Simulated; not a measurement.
TlCl:
```
CELL_PARAMETERS angstrom
      3.93134     0.00000     0.00000
      0.00000     3.93134     0.00000
      0.00000     0.00000     3.93134
ATOMIC_POSITIONS crystal
  Tl 0.00000 0.00000 0.00000
  Cl 0.50000 0.50000 0.50000
```

Cartesian axes are those of the cell as given.

### Question
Give the high-frequency dielectric tensor and the Born effective charge tensors of the independent atoms from DFPT, r²SCAN+D4 (plane waves, PAW).

### Answer

ε∞:
```
4.60  0.00  0.00
0.00  4.60  0.00
0.00  0.00  4.60
```
Z* of atom 1 (Tl), rows: field, columns: displacement, in e:
```
1.95  0.00  0.00
0.00  1.95  0.00
0.00  0.00  1.95
```
Z* of atom 2 (Cl), rows: field, columns: displacement, in e:
```
-1.95   0.00   0.00
 0.00  -1.95   0.00
 0.00   0.00  -1.95
```

Static charges for comparison (Bader): Tl1 +0.75, Cl2 -0.75 e. Born charges measure polarisation by displacement and can exceed these by far.

Space group Pm-3m (CsCl type). The cell was relaxed with r²SCAN+D4 under the symmetry of its start; phonons show weakly imaginary modes. Scalar-relativistic: spin–orbit coupling is off unless named, which matters more the heavier the elements.

Potentials: the later of the program's two PAW sets.
